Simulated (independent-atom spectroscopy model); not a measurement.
Electron-excited X-ray lines of Li₄V₃Ni₂Sb₃O₁₆

Material: Li₄V₃Ni₂Sb₃O₁₆, density 4.778 g/cm³ (from a DFT-relaxed cell). Calculated thin-foil intensities (RBEB ionisation, xraylib yields and rates) for an ideal detector. Only a fixed set of main lines is modelled (Kα, Kβ; from Sc Lℓ, Lη, Lα, Lβ1-4,6,15, Lγ1-3; from Gd Mα and Mβ, which are rough), and Siegbahn partners within 80 eV are merged at their weighted mean. Lines under 0.5 % are left out.

Input settings:

```yaml
task: "edx"
elements: ["Li", "V", "Ni", "Sb", "O"]
counts: [4, 3, 2, 3, 16]
density: 4.778   # g/cm^3
beam_energy: 80.0   # keV
range_end: 40   # keV
```

Conditions: 80 keV beam, spectrum up to 40 keV.

Peaks as energy (keV) (assignment, relative intensity): 0.446 (V Lℓ, 3.6), 0.454 (V Lη, 1.2), 0.511 (V Lα1,2, 14.2), 0.518 (V Lβ1, 5.0), 0.525 (O Kα1,2, 100.0), 0.590 (V Lβ3,4, 1.2), 0.743 (Ni Lℓ, 1.6), 0.851 (Ni Lα1,2, 21.8), 0.868 (Ni Lβ1, 6.0), 0.940 (Ni Lβ3,4, 1.2), 3.188 (Sb Lℓ, 1.3), 3.604 (Sb Lα1,2, 34.5), 3.844 (Sb Lβ1, 15.0), 3.915 (Sb Lβ3,4, 5.7), 4.101 (Sb Lβ2,15, 4.3), 4.349 (Sb Lγ1, 1.9), 4.600 (Sb Lγ2,3, 1.2), 4.950 (V Kα1,2, 32.7), 5.427 (V Kβ1,3, 4.3), 7.472 (Ni Kα1,2, 19.2), 8.265 (Ni Kβ1,3, 2.6), 26.111 (Sb Kα2, 1.7), 26.359 (Sb Kα1, 3.2), 29.710 (Sb Kβ1,3, 0.92).

Question: How do the shares of the listed intensity compare with the atomic fractions?

Answer: O: 35.2 % of the intensity, 57.1 % of the atoms; Sb: 24.5 % of the intensity, 10.7 % of the atoms; V: 21.9 % of the intensity, 10.7 % of the atoms; Ni: 18.4 % of the intensity, 7.1 % of the atoms. Ionisation cross sections and fluorescence yields differ from line to line. No peak is listed for Li (not excited, outside the range or under the cut).
